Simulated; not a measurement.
Relaxed YN (rock salt):

```
YN
1.0
    0.00000     4.89571     4.89571
    2.44786     0.00000     2.44786
    2.44786     2.44786     0.00000
N Y
2 2
Direct
  0.00000   0.00000   0.00000
  0.50000   0.00000   0.00000
  0.25000   0.50000   0.50000
  0.75000   0.50000   0.50000
```

Calculation: r2SCAN (plane waves to 500 eV, PAW, scalar-relativistic). k mesh 9×9×9 (Γ-centred), Fermi-Dirac smearing 0.05 eV. The PAW data are the program's earlier set. YN is run without spin polarisation. YN was relaxed with its symmetry unable to fall.

One atom of the cell was then moved (with its periodic images), all else fixed, and the forces (eV/Å) came out as:

| atom | Fx | Fy | Fz |
|---|---|---|---|
| N1 | -0.454 | 2.484 | 0.454 |
| N2 | 0.447 | -1.179 | -0.447 |
| Y3 | -0.043 | 0.062 | 0.043 |
| Y4 | 0.050 | -1.367 | -0.050 |

Problem. Which atom was moved, and by which vector (Å)?

Solution. N1, by (0.00, -0.29, 0.00), 0.29 Å in all.

(For displaced atoms, the force is minus the slope of the energy, and its curvature is a force constant, which sets phonon frequencies.)
